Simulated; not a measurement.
TaSe2:
Space group R-3m, hexagonal axes (No. 166); a = b = 3.3915 Å, c = 18.9213 Å, α = β = 90.00°, γ = 120.00°

```json
[
 {"atom": "Se", "site": "6c", "symmetry": "3m", "x": "0.0000", "y": "0.0000", "z": "0.2456"},
 {"atom": "Ta", "site": "3a", "symmetry": "-3m", "x": "0.0000", "y": "0.0000", "z": "0.0000"}
]
```
(The calculation used a cell of 3 atoms; values per cell refer to that cell.)

Relaxed at zero pressure with LDA (plane waves, PAW).

The volume is raised by 6 % and shape and atoms relax at that volume. What pressure results, and how do the axes share the change?

-1.6 GPa; a 0.8 %, b 0.8 %, c 4.3 %; the energy rises by 7 meV/atom.

Give the new structure.


Space group R-3m, hexagonal axes (No. 166); a = 3.4192 Å, b = 3.4192 Å, c = 19.7329 Å, α = 90.00°, β = 90.00°, γ = 120.00°

```csv
atom,site,symmetry,x,y,z
Se,6c,3m,0.0000,0.0000,0.2496
Ta,3a,-3m,0.0000,0.0000,0.0000
```

The phase is kept; no other phase was compared at this pressure.

The workflow started from an entry of the Crystallography Open Database (COD), which files this formula under 5 space groups. Whether it is the stable phase at ambient conditions was not checked. Symmetry was held in the LDA relaxation; whether a distortion lowers the energy is not shown. The run is not spin-polarised. A crystal of weakly bound layers computed without a dispersion correction: the cell and the soft elastic constants depend strongly on that. Scalar-relativistic: spin–orbit coupling is off unless named, which matters more the heavier the elements.

Potentials: the later of the program's two PAW sets.
